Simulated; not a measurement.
Relaxed-ion elastic tensor of BaF$_{2}$ in space group Pnma (No. 62; Ba on 4c, F on 4c, F on 4c) in GPa (Voigt order), PBEsol (plane waves, PAW); density 5.56 g/cm³, 17.46 Å³ per atom.

```tsv
	1	2	3	4	5	6
1	87.7	35.1	43.1	0.0	0.0	0.0
2	35.1	85.7	43.8	0.0	0.0	0.0
3	43.1	43.8	106	0.0	0.0	0.0
4	0.0	0.0	0.0	5.4	0.0	0.0
5	0.0	0.0	0.0	0.0	25.1	0.0
6	0.0	0.0	0.0	0.0	0.0	23.3
```

Q: Is the crystal mechanically stable?

A: Yes: the smallest eigenvalue of C is 5.4 GPa.

Q: Work out the Voigt, Reuss and Hill averages.

A: K_V = 58.1, K_R = 57.1, K_H = 57.6; G_V = 21.2, G_R = 14.4, G_H = 17.8 GPa.

Q: Give Young's modulus, Poisson's ratio, Pugh's ratio and the universal anisotropy index.

A: E = 9KG/(3K + G) = 48.5 GPa; ν = 0.36; K/G = 3.23 (ductile by the Pugh limit of 1.75); A_U = 5G_V/G_R + K_V/K_R − 6 = 2.37.

Q: Estimate the sound speeds and the Debye temperature.

A: v_l = √((K + 4G/3)/ρ) = 3830 m/s, v_t = √(G/ρ) = 1790 m/s, mean 2020 m/s; Θ = (h/k)(3n/4πV)^(1/3) v_m = 231 K.

Q: How much does each axis shrink under pressure?

A: Linear compressibilities β_i = Σ_j S_ij (j = 1 to 3): x 6.7, y 7.0, z 3.8 per TPa.

The first step of the workflow began from a Materials Project structure, measured or hypothetical; the Crystallography Open Database copy checked does not list it. It is not the phase usual at ambient conditions (space group No. 225). Symmetry was held in the PBEsol relaxation; of distortions, only those at the zone centre were tested. Spin–orbit coupling is left out wherever it is not named.

Potentials: the later of the program's two PAW sets.
